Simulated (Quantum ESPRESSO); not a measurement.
Field gradients of AlGa₃N₄ from a PBE PAW density (pw.x of a modified build of Quantum ESPRESSO, JTH datasets) with the all-electron reconstruction of Petrilli and co-workers. The input of pw.x:

```
&CONTROL
  calculation = 'scf'
  prefix = 'x'
  pseudo_dir = './pseudo'
  outdir = './out'
  tprnfor = .true.
/
&SYSTEM
  ibrav = 0
  nat = 8
  ntyp = 3
  ecutwfc = 50
  ecutrho = 200
  occupations = 'fixed'
  nbnd = 35
/
&ELECTRONS
  conv_thr = 1e-11
/
ATOMIC_SPECIES
Al 26.982 Al.GGA_PBE-JTH.UPF
Ga 69.723 Ga.GGA_PBE-JTH.UPF
N 14.007 N.GGA_PBE-JTH.UPF
CELL_PARAMETERS angstrom
    4.471690000000     0.000000000000     0.000000000000
    0.000000000000     4.471690000000     0.000000000000
    0.000000000000     0.000000000000     4.471690000000
ATOMIC_POSITIONS crystal
Al     0.000000000000     0.000000000000     0.000000000000
Ga     0.500000000000     0.500000000000     0.000000000000
Ga     0.000000000000     0.500000000000     0.500000000000
Ga     0.500000000000     0.000000000000     0.500000000000
N      0.760874492619     0.760874492619     0.239125507381
N      0.760874492619     0.239125507381     0.760874492619
N      0.239125507381     0.239125507381     0.239125507381
N      0.239125507381     0.760874492619     0.760874492619
K_POINTS automatic
5 5 5 0 0 0
```
The cell was made here from a computed Materials Project entry: N5 and its equivalents moved by 0.04 Å along (0.58, 0.58, -0.58), space group kept. The parent is AlGa3N4 in P-43m; whether this form has been observed was not checked. Stability against distortions was not tested.

Vzz is the sum of three terms, each taken along its main axis: the smooth valence density, the ions (nucleus and frozen core) with the augmentation charges of all other spheres, and the all-electron minus smooth density in the atom's own sphere. The split hangs on the datasets.  Cores are frozen. Against all-electron runs on small test molecules, this scheme's |Vzz| missed by −8 % on Ga, under 1 % on N.

| site | smooth valence density | ions and other spheres | own sphere | Vzz (a.u.) |
|---|---|---|---|---|
| Ga (atoms 2, 3, 4) | 0.032 | -0.028 | ? | ? |
| N (atoms 5, 6, 7, 8) | -0.064 | -0.013 | ? | ? |

**Question.** Fill in the missing entries.

**Answer.** 
- Ga (atoms 2, 3, 4), own sphere: 0.196
- Ga (atoms 2, 3, 4), Vzz (a.u.): 0.200
- N (atoms 5, 6, 7, 8), own sphere: -0.103
- N (atoms 5, 6, 7, 8), Vzz (a.u.): -0.180
